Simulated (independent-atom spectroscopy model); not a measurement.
## Ion backscattering of NbInO₄

Material: NbInO₄, density 6.288 g/cm³ (from a cell in the Crystallography Open Database). Simulated ion backscattering from a thin film (Rutherford cross sections with L'Ecuyer screening, mean atomic weights, no energy loss or resonances); ideal resolution, and atoms about as light as the ion give no peak.

Input settings:

```yaml
task: "rbs"
elements: ["Nb", "In", "O"]
counts: [1, 1, 4]
density: 6.288   # g/cm^3
ion: "He"
ion_energy: 2.3   # MeV
scattering_angle: 165   # deg
```

Conditions: 2.3 MeV ⁴He ions, scattering angle 165°.

| energy (keV) | assignment | relative intensity | kinematic factor | cross section (b/sr) |
| --- | --- | --- | --- | --- |
| 842 | O | 9.5 | 0.3659 | 0.0572 |
| 1941 | Nb | 70.0 | 0.8441 | 1.69 |
| 2005 | In | 100.0 | 0.8719 | 2.41 |

Q: How do the shares of the listed intensity compare with the atomic fractions?

A: In: 55.7 % of the intensity, 16.7 % of the atoms; Nb: 39.0 % of the intensity, 16.7 % of the atoms; O: 5.3 % of the intensity, 66.7 % of the atoms. The Rutherford cross section grows roughly as Z².
